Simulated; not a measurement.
Relaxing Pt3Pb

The calculation used DFT PBEsol, scalar-relativistic, plane waves, PAW. (420 eV cutoff, 10×10×10 k-mesh, Gaussian smearing of 0.10 eV, no spin polarisation)

What was changed: relaxed at -1 GPa.

Spin–orbit coupling is left out, which can shift energies with elements as heavy as these.

Command:

```bash
dft run input.yaml --threads 1 --pin off --max-ram 2560MiB --backend cpu --events-out ev --progress --plain --runs-dir out
```

Input:

```yaml
crystal:
  lattice:
    - [4.0811824003, 0.0, 0.0]
    - [0.0, 4.0811824003, 0.0]
    - [0.0, 0.0, 4.0811824003]
  atoms:
    - { symbol: Pt, position: [0.0, 0.5, 0.5] }
    - { symbol: Pt, position: [0.5, 0.0, 0.5] }
    - { symbol: Pt, position: [0.5, 0.5, 0.0] }
    - { symbol: Pb, position: [0.0, 0.0, 0.0] }
basis:
  ecutwfc: 420
kpoints:
  mp_grid: { grid: [10, 10, 10] }
hamiltonian:
  xc: pbesol
scf:
  occupations: { method: gaussian, width: 0.1 }
output:
  forces: true
  stress: true
  eigenvalues: true
relax:
  adjacent_minimum: "off"
  f_tol: 0.008
  max_steps: 50
  cell: { stress_tol: 0.08, p_target: -1.0 }
```

F is the free energy. Steps run on the plane waves of an earlier cell, but the last one, and at times one on the way, on a freshly chosen basis, so a repeated geometry can differ a little in energy. The relaxation lowers the enthalpy F + PV at the target pressure, so F itself can rise.

Steps:

```tsv
step	F − F(1) (eV)	largest force component (eV/Å)	V (Å³/atom)	P (GPa)
1	0.0000	0.000	16.994	-1.94
2	-0.0017	0.000	16.696	1.64
3	-0.0030	0.000	16.915	-1.03
4	-0.0029	0.000	16.915	-1.03
```

Relaxed structure:

```cif
data_structure
_symmetry_space_group_name_H-M 'P 1'
_symmetry_Int_Tables_number 1
_cell_length_a 4.0748
_cell_length_b 4.0748
_cell_length_c 4.0748
_cell_angle_alpha 90.000
_cell_angle_beta 90.000
_cell_angle_gamma 90.000
_cell_volume 67.66
loop_
_atom_site_label
_atom_site_type_symbol
_atom_site_fract_x
_atom_site_fract_y
_atom_site_fract_z
_atom_site_occupancy
Pt1 Pt 0.00000 0.50000 0.50000 1
Pt2 Pt 0.50000 0.00000 0.50000 1
Pt3 Pt 0.50000 0.50000 0.00000 1
Pb1 Pb 0.00000 0.00000 0.00000 1
```

It takes space group Pm-3m (No. 221, cubic). Conventional cell: a = 4.075 Å, b = 4.075 Å, c = 4.075 Å, α = 90.00°, β = 90.00°, γ = 90.00°. Pt (site symmetry 4/mmm) has 8 Pt at 2.88 Å and 4 Pb at 2.88 Å as nearest neighbours. Pb (site symmetry m-3m) is surrounded by 12 Pt at 2.88 Å.

The run converged. The run took 24 s on 1 thread of Intel(R) Xeon(R) Platinum 8488C (Sapphire Rapids), on a shared host, peak memory 0.49 GiB.